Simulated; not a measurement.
**Formation energy of Ac3Au in the antiAuCu3 structure**

Computed with an electronic-structure code (plane waves, PAW, 600 eV cutoff): PBEsol, scalar-relativistic, no spin polarisation, 6×6×6 k-mesh, Gaussian smearing of 0.05 eV; PAW files: the program's generated set soft_2.

The cell came from substitution into a structure type; no database entry of this phase was matched, which doesn't show that none exists.

Symmetry: Pm-3m, No. 221, cubic system. The conventional cell has a = 5.130 Å, b = 5.130 Å, c = 5.130 Å, α = 90.00°, β = 90.00°, γ = 90.00°. Ac (site symmetry 4/mmm) is surrounded by 8 Ac at 3.63 Å and 4 Au at 3.63 Å. Au (site symmetry m-3m) has 12 Ac at 3.63 Å as nearest neighbours. (Neighbours are counted to 15 % beyond the shortest distance.)

The elements were computed in their standard states with the same datasets, cutoff and functional (metals past bismuth relaxed, though not below 94.5 % of their measured volumes, the rest of the way estimated from pressure and bulk modulus). Total energies depend on the potentials used, so only differences within one code and one set of settings carry meaning.

Energy of the relaxed cell (4 atoms, smearing extrapolated to zero): -60582.620 eV. Elements, in eV/atom: Ac -15858.377, Au -13007.101.

What is the formation energy?

[-60582.620 − (3 × -15858.377 + 1 × -13007.101)] / 4 = -0.10 eV/atom, or -9 kJ per mole of atoms.

The value is for 0 K, without zero-point energy. A negative value shows stability against the elements alone, not against other compounds or structures.

No spin–orbit coupling, a notable omission for heavy elements.

Cost: 5 of the runs behind this (PBEsol single point; inputs of 4 atoms) took 8 to 24 s of wall time each (median 8.2 s), on 4 threads (processor not recorded). The program was a development build.
